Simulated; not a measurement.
## Pr, first-principles data

Pr:
```cif
data_Pr3
_chemical_formula_sum 'Pr3'
_space_group_name_H-M_alt 'P 1'
_space_group_IT_number 1
_cell_length_a 3.22396
_cell_length_b 3.22396
_cell_length_c 7.50423
_cell_angle_alpha 90.000
_cell_angle_beta 90.000
_cell_angle_gamma 120.000
loop_
_space_group_symop_operation_xyz
  'x, y, z'
loop_
_atom_site_label
_atom_site_type_symbol
_atom_site_fract_x
_atom_site_fract_y
_atom_site_fract_z
_atom_site_occupancy
Pr1 Pr 0.00000 0.79161 0.83333 1
Pr2 Pr 0.20839 0.20839 0.50000 1
Pr3 Pr 0.79161 0.00000 0.16667 1
```
The run started spin-polarised and ended ferromagnetic.

Space group P3_221 (No. 154); conventional cell a = 3.2240 Å, b = 3.2240 Å, c = 7.5042 Å, α = 90.00°, β = 90.00°, γ = 120.00°.

Method: PBEsol in a plane-wave PAW code. Geometry: relaxed at this level of theory. Other levels are named where they apply.

### Cell and energy

| Property | Value |
|---|---|
| Volume per atom | 22.52 Å³ |
| Density | 10.39 g/cm³ |

### Electronic structure

| Property | Value |
|---|---|
| Electronic character | metallic (no gap) |
| Density of states at the Fermi level | 5.7 states/eV per atom (mean over ±0.08 eV) |

### Magnetism

| Quantity | Result |
|---|---|
| Magnetic order | ferromagnetic |
| Net moment | 1.96 μB per atom |

The first step of the workflow began from a Materials Project structure, measured or hypothetical; the Crystallography Open Database copy checked does not list it. It is not the phase usual at ambient conditions (space group No. 194). Symmetry was held in the PBEsol relaxation; whether a distortion lowers the energy is not shown. Spin order of the final state: ferromagnetic, the only order run, not a proven ground state. The 4f shell is in the valence, and the state reached may lie above the lowest one. No Hubbard U is applied, so PBEsol lets the 4f electrons take part in bonding, whereas in praseodymium at ambient pressure they are localised: the volume here is far too small and the density far too high to stand for the ordinary metal. Axis ratios of metals converge slowly with the k-mesh, so a and c are less sure than the volume. Scalar-relativistic: spin–orbit coupling is off unless named, which matters more the heavier the elements.

Potentials: the later of the program's two PAW sets.
